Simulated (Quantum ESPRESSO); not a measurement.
```xyz
2
Lattice="0.0000 2.6861 2.6861 2.6861 0.0000 2.6861 2.6861 2.6861 0.0000" Properties=species:S:1:pos:R:3 pbc="T T T"
Si     0.0000     0.0000     0.0000
Ge     1.3431     1.3431     1.3431
```

The PBEsol cell relaxed from Materials Project entry mp-1219182 was given an isotropic strain of -3 % on all lattice vectors, and the atoms were relaxed again.

Task: What does PBE (stringent potentials; Quantum ESPRESSO, PseudoDojo norm-conserving, 124 Ry, without SOC) give for the electronic structure near the Fermi level?

Result: The PBE gap is indirect, 0.40 eV, from Γ to 82 % of the way from Γ to X; the smallest direct gap is 2.57 eV. Spin-orbit splittings are left out.

The structure is a Materials Project entry; no match was found in the copy of COD used, and its stability was not checked.
